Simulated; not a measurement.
**Fe: how the result moves with the method**

Structure: Fe in a typed cell, space group P4/nmm, 2 atoms, 11.37 Å³ an atom.

Lattice in Å, fractional positions:
```yaml
crystal:
  lattice:
    - [-2.83300, 2.83300, 2.83300]
    - [0.00000, 0.00000, 2.83300]
    - [0.00000, 2.83300, 0.00000]
  atoms:
    - { symbol: Fe, position: [0.02471, 0.97529, 0.97529] }
    - { symbol: Fe, position: [0.47529, 0.02471, 0.02471] }
```

Calculated by all-electron LAPW (development build of 0.2): PBE, scalar-relativistic, point nuclei, basis target 0.25 meV an atom. Sampling: 4×8×8 Γ-centred k-points, Fermi–Dirac smearing of 0.1 eV. Collinear spin, started from 2.2, 2.2 μB on the atoms as listed. The k mesh is very coarse, so the numbers hold for this mesh alone. Open d or f shells end in the lowest state reached from this start, which needn't be the ground state. Atoms are numbered as listed.

Forces in eV/Å:
```
Fe1  0.970  0.000  0.000
Fe2 -0.970  0.000  0.000
```

Pressure -0.46 GPa; stress xx yy zz yz xz xy (GPa, compression positive): -1.75 0.19 0.19 0.00 0.00 0.00.

Absolute spin moment 4.33 μB a cell, net 4.10; in the spheres Fe1 2.11, Fe2 2.11.

Q: Against the first run, what changes with Dirac core shells (Fe 2p) and a basis target of 0.025 meV?

A: The pressure goes from -0.46 to -0.45 GPa (+0.004), and the forces stay within 0.001 eV/Å. Absolute spin moment 4.33 μB a cell, net 4.10; in the spheres Fe1 2.11, Fe2 2.11.

Of two timed runs behind this (PBE single point; inputs of 2 atoms), the shorter took 26 s of wall time and the longer 64 s, on one thread (processor not recorded). Launch command: `dft run in.yaml --backend cpu --pin off --plain --threads 1 --events-out e.ndjson --runs-dir o`. The hosts were shared with other jobs.
